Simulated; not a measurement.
Starting cell, Sn (beta-Sn type, space group I4_1/amd):

```
CELL_PARAMETERS angstrom
     -2.97355     2.97355     1.60610
      2.97355    -2.97355     1.60610
      2.97355     2.97355    -1.60610
ATOMIC_POSITIONS crystal
  Sn 0.75000 0.25000 0.50000
  Sn 0.00000 0.00000 0.00000
```

In this cell atom 1 (Sn, nearest neighbour Sn at 3.080 Å; its periodic images, 3.2 Å or more away, move with it) is moved by s along Cartesian x, unit vector (1.000, 0.000, 0.000); all other atoms and the cell stay fixed.

Computed with PBE (plane waves to 420 eV, PAW, scalar-relativistic). k mesh 13×13×13 (Γ-centred), Fermi-Dirac smearing 0.05 eV. Energies are smeared free energies. With partly filled bands, energies and forces of such displacements shift with the k mesh and the smearing. Sn was relaxed with its symmetry unable to fall. The PAW data are the program's earlier set. The zero of ΔE is the undisplaced structure.

Successive frames, forces in eV/Å:

| frame | ΔE (meV/cell) | F on Sn1 | F on Sn2 |
|---|---|---|---|
| s = 0.248 Å | 105 | (-0.904, 0.000, -0.170) | (0.904, 0.000, 0.170) |
| s = 0.186 Å | 57 | (-0.639, 0.000, -0.093) | (0.639, 0.000, 0.093) |
| s = 0.124 Å | 25 | (-0.411, 0.000, -0.040) | (0.411, 0.000, 0.040) |

Question: What are the energy and the forces in the next frame, s = 0.062 Å?

Answer: ΔE (meV/cell) = 6.

```csv
atom,Fx,Fy,Fz
Sn1,-0.200,0.000,-0.010
Sn2,0.200,0.000,0.010
```

(A displaced cell: forces are minus the slopes of the energy, force constants its curvatures, and phonons follow from these.)
